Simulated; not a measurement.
# Is this AlSn4 stable against decomposition?

All numbers below come from an electronic-structure code, DFT PBE, scalar-relativistic, plane waves, PAW. Settings: cutoff 420 eV, Γ-centred meshes spaced at most about 0.3 Å⁻¹, and about 0.25 Å⁻¹ or finer for metals (2π included), Gaussian smearing. No spin polarisation.

Energies over the elements count from the elements' standard structures at the same level, with no fitted energy shifts. The references include grey tin.

All energies are static (0 K, no zero-point motion).

The competitors are the elements and 2 reference phases of this chemical system (from databases or known types: Al3Sn, AlSn), relaxed at the same level; other known phases may be missing.

The candidate was reached from: random cell.

```cif
data_structure
_symmetry_space_group_name_H-M 'P6/mmm'
_symmetry_Int_Tables_number 191
_cell_length_a 6.4178
_cell_length_b 6.4178
_cell_length_c 5.4077
_cell_angle_alpha 90.000
_cell_angle_beta 90.000
_cell_angle_gamma 120.000
_cell_volume 192.89
loop_
_atom_site_label
_atom_site_type_symbol
_atom_site_symmetry_multiplicity
_atom_site_Wyckoff_symbol
_atom_site_fract_x
_atom_site_fract_y
_atom_site_fract_z
_atom_site_occupancy
Al1 Al 1 a 0.00000 0.00000 0.00000 1
Sn1 Sn 3 g 0.50000 0.00000 0.50000 1
Sn2 Sn 1 b 0.00000 0.00000 0.50000 1
```

Question: Where does it stand against these competitors?

Answer: Not stable. Its formation energy is 0.598 eV/atom. The lowest competing mixture at this composition is this:

```tsv
phase	space group	source	share of atoms	ΔE_f (eV/atom)
Al	-	element	0.2000	0.000
Sn	-	element	0.8000	0.000
```

The mixture lies at 0.000 eV/atom, and the candidate lies 0.60 eV/atom above it. The candidate matches no cell in the subsets of the Crystallography Open Database and the Materials Project at hand. A phase this far over the hull is unlikely to be made.
